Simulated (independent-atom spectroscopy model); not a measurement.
Ion backscattering of Al₂O₃

Material: Al₂O₃, density 3.95 g/cm³ (nominal value). Calculated for a thin film: kinematic factor at the mean atomic weight, Rutherford cross section in the laboratory frame with L'Ecuyer screening, area = atoms × cross section. Energy loss, isotope splitting and nuclear resonances are left out, resolution is ideal, and atoms about as light as the ion give no peak.

Conditions: 2 MeV ⁴He ions, scattering angle 120°.

| energy (keV) | assignment | relative intensity | kinematic factor | cross section (b/sr) |
| --- | --- | --- | --- | --- |
| 927 | O | 54.2 | 0.4635 | 0.137 |
| 1277 | Al | 100.0 | 0.6384 | 0.379 |

Question: How do the shares of the listed intensity compare with the atomic fractions?

Answer: Al: 64.9 % of the intensity, 40.0 % of the atoms; O: 35.1 % of the intensity, 60.0 % of the atoms. The Rutherford cross section grows roughly as Z².
